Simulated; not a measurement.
MgSe (wurtzite)

```xyz
4
Lattice="4.2219 0.0000 0.0000 -2.1109 3.6563 0.0000 0.0000 0.0000 6.8147" Properties=species:S:1:pos:R:3 pbc="T T T"
Mg     2.1109     1.2188     3.3950
Mg     0.0000     2.4375     6.8024
Se     2.1109     1.2188     5.9752
Se     0.0000     2.4375     2.5679
```

This relaxed cell (volume V₀) is scaled evenly in all directions, its shape held. The atoms relax within the cell's symmetry.

Level of theory: r2SCAN (plane waves to 500 eV, PAW, scalar-relativistic). k mesh 9×9×5 (Γ-centred), Fermi-Dirac smearing 0.05 eV. E stands for the smeared free energy. Compression counts positive. With the shape held, the modulus is that of even scaling; a crystal free to change shape is softer. MgSe was relaxed with its symmetry unable to fall. This structure of MgSe comes from the Materials Project and wasn't matched to a measured cell, so whether it has been observed is unchecked; the measured ambient cells at hand have space group No. 225. The zero of ΔE is the relaxed starting cell.

```json
[
 {"V (Å³/atom)": "24.721", "ΔE (meV/atom)": "16.2"},
 {"V (Å³/atom)": "24.984", "ΔE (meV/atom)": "withheld"},
 {"V (Å³/atom)": "25.247", "ΔE (meV/atom)": "7.0"},
 {"V (Å³/atom)": "25.510", "ΔE (meV/atom)": "3.9"},
 {"V (Å³/atom)": "25.773", "ΔE (meV/atom)": "1.7"},
 {"V (Å³/atom)": "26.036", "ΔE (meV/atom)": "0.4"},
 {"V (Å³/atom)": "26.298", "ΔE (meV/atom)": "0.0"},
 {"V (Å³/atom)": "26.561", "ΔE (meV/atom)": "0.4"},
 {"V (Å³/atom)": "26.824", "ΔE (meV/atom)": "1.6"},
 {"V (Å³/atom)": "27.087", "ΔE (meV/atom)": "3.5"},
 {"V (Å³/atom)": "27.350", "ΔE (meV/atom)": "6.1"},
 {"V (Å³/atom)": "27.613", "ΔE (meV/atom)": "9.4"},
 {"V (Å³/atom)": "27.876", "ΔE (meV/atom)": "13.3"}
]
```

Problem. Fit a third-order Birch-Murnaghan form (E₀, V₀, B₀, B₀′ free) to the given rows and predict ΔE at V = 24.984.

Solution. Least squares on the 12 given rows: ΔE = E₀ + (9V₀B₀/16)·y²·[2 + (B₀′ − 4)y], y = (V₀/V)^(2/3) − 1, with V₀ = 26.300 Å³/atom, B₀ = 49.57 GPa (160.2 GPa = 1 eV/Å³; the term in eV is multiplied by 1000), B₀′ = 3.81, E₀ = 0.02 meV/atom; root-mean-square residual 0.02 meV/atom. At 24.984 the fit gives 11.1 meV/atom; the calculation gives 11.1 meV/atom, the same to the digits shown. For the pressure the fit gives 2.81 GPa against the computed 2.82 GPa.

(A scan under strain: stresses follow from slopes of the energy per volume, elastic moduli from its curvatures.)
